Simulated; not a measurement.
# Settings compared: SrBiH

Launch command:

```bash
dft run input.yaml --threads 1 --pin off --max-ram 2560MiB --backend cpu --events-out ev --progress --plain --runs-dir out
```

Input:

```yaml
crystal:
  lattice:
    - [4.633837, 0.0, 0.0]
    - [-2.316918, 4.01302, 0.0]
    - [0.0, 0.0, 8.058846]
  atoms:
    - { symbol: Sr, position: [0.0, 0.0, 0.0] }
    - { symbol: Sr, position: [0.0, 0.0, 0.5] }
    - { symbol: H, position: [0.3333, 0.6667, 0.25] }
    - { symbol: H, position: [0.6666, 0.3333, 0.75] }
    - { symbol: Bi, position: [0.3333, 0.6667, 0.75] }
    - { symbol: Bi, position: [0.6666, 0.3333, 0.25] }
  symmetry: { tolerance: 0.0003 }
kpoints:
  mp_grid: { grid: [5, 5, 3], shift: [0, 0, 0] }
magnetization:
  spin_polarized: false
scf:
  occupations: { method: fermi_dirac }
hamiltonian:
  pseudopotentials: { kind: paw }
  xc: pbesol
basis:
  ecutwfc: 420
output:
  forces: true
  stress: true
  eigenvalues: true
relax:
  max_steps: 40
  cell: {}
```

Origin of the cell: a known structure type with other elements, at an estimated volume, so it need not be a known compound.

The smearing width isn't typed, so it takes its default of 0.1 eV.

Output of this run (shortened):

```
Warning: the atoms were moved onto the symmetric positions of the space group found under crystal.symmetry.tolerance 3.0e-4 (fractional; no operation is sought that the atoms, as they stand i […]
Pseudopotentials: kind: paw
Pseudopotential: Sr, paw, valence charge 10, recommended cutoff 420 eV (normal), Sr.paw
Pseudopotential: H, paw, valence charge 1, recommended cutoff 420 eV (normal), H.paw
Pseudopotential: Bi, paw, valence charge 15, recommended cutoff 420 eV (normal), Bi.paw
Functional definition: PBEsol
  exchange = pbesol_x
  correlation = pbesol_c
Crystal: 6 atoms, lattice volume = 149.860 Å³
Basis set: ecut = 420 eV, 2937 PW (Γ), exchange–correlation on 64×64×108 points (8 copies of the dense FFT grid, shifted against one another)
Bands: 32, of which v1, the nominal top of the filled ones, is band 26 counted from 1 (25 counted from 0)
Symmetry: 24 space group operations
Space group: P63/mmc (ITA 194), of the structure as read, at distance tolerance 1.6e-3 Å
k-points: 10 of 75
[… 8 lines left out …]
Initial density: superposition of atomic densities (neutral atoms: chi_scale 0, normalization atom), corrected by the library's trained network
Functional: x = pbesol(κ = 0.804, μ = 0.123457), c = pbesol(β = 0.046)
SCF iter   1: F=—  HF=-31500.590655 eV  Δρ=7.92e-3  dr2=1.27e-1
SCF iter   2: F=—  HF=-31500.561868 eV  Δρ=3.56e-3  dr2=2.96e-2
SCF iter   3: F=—  HF=-31500.554691 eV  Δρ=7.62e-4  dr2=7.72e-4
SCF iter   4: F=—  HF=-31500.554832 eV  Δρ=2.61e-4  dr2=1.92e-4
SCF iter   5: F=—  HF=-31500.554821 eV  Δρ=1.04e-4  dr2=2.22e-5
SCF iter   6: F=—  HF=-31500.554838 eV  Δρ=2.37e-5  dr2=1.45e-6
SCF iter   7: F=-31500.554838 eV  HF=-31500.554838 eV  Δρ=6.59e-6  dr2=6.89e-8
relax step   1: F+E_penalty+E_count = -31500.554838 eV  Δ(F+E_penalty+E_count) = +0.000e0 eV  max|allowed force component| = 1.187e-16 eV/Å  Δτ_max = 0.0000 Å  P = -0.565 GPa  Ω = 149.860 Å³ […]
relax step   2: F+E_penalty+E_count = -31500.801079 eV  Δ(F+E_penalty+E_count) = -2.462e-1 eV  max|allowed force component| = 2.190e-16 eV/Å  Δτ_max = 0.0000 Å  P = +0.128 GPa  Ω = 147.630 Å³ […]
relax step   3: F+E_penalty+E_count = -31500.866817 eV  Δ(F+E_penalty+E_count) = -6.574e-2 eV  max|allowed force component| = 3.402e-17 eV/Å  Δτ_max = 0.0000 Å  P = +0.015 GPa  Ω = 148.385 Å³ […]
relax step   4: F+E_penalty+E_count = -31500.866939 eV  Δ(F+E_penalty+E_count) = -1.219e-4 eV  max|allowed force component| = 1.634e-16 eV/Å  Δτ_max = 0.0000 Å  P = -0.010 GPa  Ω = 148.471 Å³ […]
relax step   5: F+E_penalty+E_count = -31500.867869 eV  Δ(F+E_penalty+E_count) = -9.304e-4 eV  max|allowed force component| = 9.254e-17 eV/Å  Δτ_max = 0.0000 Å  P = +0.001 GPa  Ω = 148.471 Å³  stress off target by 4.50e-2 GPa […]
SCF 5 converged in 7 iterations: F = -31500.867869 eV  dr2 = 1.48e-12
basis re-selected at this cell: Δ(F+E_penalty+E_count) = -9.304e-4 eV, ΔP = +0.011 GPa vs the last step (what re-selecting the basis moved, of the pressure what is left beyond the Pulay corre […]
SCF converged after 7 iterations
Free energy (F): -31500.867869 eV
Harris-Foulkes:  -31500.867869 eV  (|F-HF|=1.09e-11)
Internal energy: -31500.804285 eV  (E = F + TS)
E sigma→0 (E₀):  -31500.836077 eV
Entropy (-TS):   -0.063584 eV (-10.597 meV/atom)
Fermi energy:    8.533628 eV
--- Per-component energies (eV) ---
  E_band       = -422.052218
  E_kinetic    = 1122.090325
  E_local      = -4547.626813  (includes V_loc(G=0)·N_el)
  E_nonlocal   = 1528.391128
  E_hartree    = 1383.204433
  E_xc         = -659.808624
  E_vxc        = -632.524155  (∫ρ·V_xc dr)
  E_paw        = -26309.314894  (= ΣΔE_a)
  E_vpaw       = -658.789010  (= ΣTr[D̂ρ^β])
  E_aug_tail   = -0.002605  (compensation charges beyond the density's cutoff)
  E_ewald      = -4018.185435
  E_core_change = 0.448199  (= ΣΔE_core)
  E_smearing   = -0.063584  (= −TS)
  Σ components = -31500.867869   (vs F -31500.867869, Δ=0.00e0)
--- Forces (eV/Å), atoms counted from 1 ---
  atom   1  Sr     0.000000     0.000000     0.000000
  atom   2  Sr    -0.000000     0.000000     0.000000
  atom   3  H      0.000000     0.000000     0.000000
  atom   4  H     -0.000000    -0.000000     0.000000
  atom   5  Bi     0.000000    -0.000000     0.000000
  atom   6  Bi     0.000000     0.000000     0.000000
  max |Σ_I F_I| component: 1.82e-17 eV/Å
--- Stress (GPa, compression-positive) ---
       -0.021548       0.000000       0.000000
        0.000000      -0.021548       0.000000
        0.000000       0.000000       0.044988
  P = ⅓ Tr σ = 0.0006 GPa (0.006 kbar)
--- Relaxed structure (4 steps of the walk, 4 accepted, 1 SCFs on fresh bases) ---
  F+E_penalty+E_count = -31500.867869 eV   max|allowed force component| = 9.254e-17 eV/Å   (the final SCF, on the basis selected at the relaxed cell)
  cell:  # Å, volume = 148.4715 Å³
    - [4.407003, -2.745e-7, 0.0]
    - [-2.203501, 3.816576, 0.0]
    - [0.0, 0.0, 8.827257]
  atoms:
    - { symbol: Sr, position: [-1.849e-17, 0.0, 0.0] }
    - { symbol: Sr, position: [-1.849e-17, 0.0, 0.500000] }
    - { symbol: H, position: [0.333333, 0.666667, 0.250000] }
    - { symbol: H, position: [0.666667, 0.333333, 0.750000] }
    - { symbol: Bi, position: [0.333333, 0.666667, 0.750000] }
    - { symbol: Bi, position: [0.666667, 0.333333, 0.250000] }
```

The same input was run again with these changes:

1. `hamiltonian.dispersion` default → d3bj; `scf.algorithm` default → density_mixing
2. `hamiltonian.pseudopotentials` { kind: paw } → { kind: paw, source: jth }; `kpoints.mp_grid.shift` [0, 0, 0] → [0.5, 0.5, 0.5]
3. `scf.mixing.preconditioner` default → kerker; `kpoints.mp_grid.shift` [0, 0, 0] → [0.5, 0.5, 0.5]
4. `basis.ecutwfc` 420 → "520 ev"; `scf.max_iter` default → 60

```
 run            end  SCF iterations  volume (Å³/atom)  max force component (eV/Å)  gap on mesh (eV)  moment (μB)  ΔE(σ→0) (meV/atom)
base      converged              31             24.75                       0.000              none            –                   0
   1      converged              30             23.74                       0.000              none            –                   –
   2  input refused               0                 –                           –                 –            –                   –
   3      converged              87             26.77                       0.002              0.36            –             -176.54
   4  input refused               0                 –                           –                 –            –                   –
```

Energies are compared only where functional, datasets, charge and starting cell are the same.

Run 3 relaxed to another structure than the base run, so its differences aren't those of the setting alone.

Caveats of the base run: no spin-orbit coupling, though heavy elements are present; the k mesh is coarse if the cell is a metal; the relaxation held the start's symmetry, so the end may be a saddle point.

Run 3: the k mesh keeps only part of the crystal's symmetry.

The base run ran for 16 s on 1 thread of Arm Neoverse V2 (shared host), peak memory 0.39 GiB, from the program's own first density.
